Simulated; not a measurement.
Co2N, in the lowest of the structures calculated here: Pnnm (No. 58), oP6; a = 4.2236 Å, b = 4.4831 Å, c = 2.7927 Å, α = β = γ = 90.00°; Co 4g (0.230, 0.175, 0.500); N 2a (0.000, 0.000, 0.000). These are PBEsol (plane waves to 420 eV, PAW, scalar-relativistic) values and carry that method's errors. Element references, the lowest calculated here: Co (P6₃/mmc, ferromagnetic), N (Pa-3); gases are represented by their molecular solids.

### Question
Predict the formation energy of this Pnnm form of Co2N from the elements from PBEsol.

### Answer
-0.06 eV/atom.

Static energies, no anion corrections, no zero-point energy. Values are rounded to 0.01 eV/atom. The compounds carry no spin polarisation. A magnetic state may lie lower.
